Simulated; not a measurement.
HBr in space group Cmc2_1 (No. 36; H on 4a, Br on 4a) under volume change, the unnamed program at the r²SCAN+D4 level (PAW), shape and atoms relaxed at each volume.

| V (Å³/atom) | E − E(relaxed) (meV/atom) | P (GPa) | gap on the k-mesh (eV) |
|---|---|---|---|
| 20.519 | 4.1 | 0.73 | 5.14 |
| 21.195 | 1.7 | 0.43 | 5.26 |
| 21.872 | 0.4 | 0.19 | 5.27 |
| 22.548 | 0.0 | 0.00 | 5.27 |
| 23.224 | 0.3 | -0.14 | 5.29 |
| 23.901 | 1.2 | -0.29 | 5.30 |
| 24.577 | 2.6 | -0.35 | 5.31 |

Problem. What does a third-order Birch–Murnaghan fit give for V₀, B₀ and B′?

Solution. V₀ = 22.55 Å³/atom, B₀ = 5.6 GPa, B′ = 6.8.

The workflow started from an entry of the Crystallography Open Database (COD), which files this formula under 3 space groups. The r²SCAN+D4 relaxation kept the symmetry of its start; of distortions, only those at the zone centre were tested. The substance is a gas or liquid at ambient conditions. Scalar-relativistic: spin–orbit coupling is off unless named, which matters more the heavier the elements.

Potentials: the later of the program's two PAW sets.
